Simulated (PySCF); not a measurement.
CH4Cl2Ge (SMILES [CH3][GeH]([Cl])[Cl]): properties at several levels of theory

**Molecular properties.** Dipole moment: 2.67 D (PBE/def2-TZVP, PySCF) [1]. Dipole moment: 2.82 D (ωB97X/def2-TZVP, PySCF) [1]. Highest occupied level: -7.39 eV (PBE/def2-TZVP, PySCF) [1]. Highest occupied level: -11.15 eV (ωB97X/def2-TZVP, PySCF) [1]. Mean static polarisability: 66.6 bohr³ (PBE/def2-TZVP, PySCF) [1]. Mean static polarisability: 63.6 bohr³ (ωB97X/def2-TZVP, PySCF) [1]. Orbital gap: 5.96 eV (PBE/def2-TZVP, PySCF) [1]. Orbital gap: 12.85 eV (ωB97X/def2-TZVP, PySCF) [1].

[1] gas phase, geometry r2SCAN-D4/def2-SVP.

Read each number with its level of theory.
